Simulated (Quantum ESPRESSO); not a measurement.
## Electric field gradients in LuBr3

```
LuBr3
1.0
   10.14081     0.00000     0.00000
   -5.07040     8.78220     0.00000
    0.00000     0.00000     3.63256
Lu Br
2 6
Direct
  0.33333   0.66667   0.75000
  0.66667   0.33333   0.25000
  0.21557   0.43115   0.25000
  0.78443   0.56885   0.75000
  0.78443   0.21557   0.75000
  0.21557   0.78443   0.25000
  0.56885   0.78443   0.25000
  0.43115   0.21557   0.75000
```
The geometry is a computed Materials Project entry, not a measured one. It is LuBr3 in P6₃/mmc; whether this form has been observed was not checked. Stability against distortions was not tested. Forces on the atoms reach 0.39 eV/Å at this level. The layers lie 3.8 Å apart; this gap hangs on dispersion, and neither it nor the stacking was checked against the measured crystal. The run has no spin polarisation.

Principal values are ordered |Vxx| ≤ |Vyy| ≤ |Vzz|, η = (Vxx − Vyy)/Vzz, and C_Q = eQVzz/h is given by its size. Cores are frozen. Against all-electron runs on small test molecules, this scheme's |Vzz| missed by −5 % on Br. Lu had no test against all-electron runs. Spin–orbit coupling is left out, a limit on Lu. The structure is static (0 K, no zero-point motion).

Quadrupole moments taken as inputs (sizes, barn, from the tables of PySCF and pymatgen): ¹⁷⁵Lu 3.49, ⁷⁹Br 0.313.

Question: What do the calculations give at each independent site (field gradients by the PAW reconstruction of the field gradient on a scalar-relativistic PBE ground state (a modified build of Quantum ESPRESSO, JTH datasets), 22.5 Ha, k-mesh 3×3×6 through Γ)?

Answer: 
```tsv
site	site symmetry	Vzz (10²¹ V/m²)	η_Q	∣C_Q∣ (MHz)
Lu (atoms 1, 2)	-6m2	-17.82	0.00	1500 (¹⁷⁵Lu)
Br (atoms 3, 4, 5, 6, 7, 8)	mm2	-12.87	0.03	97.4 (⁷⁹Br)
```
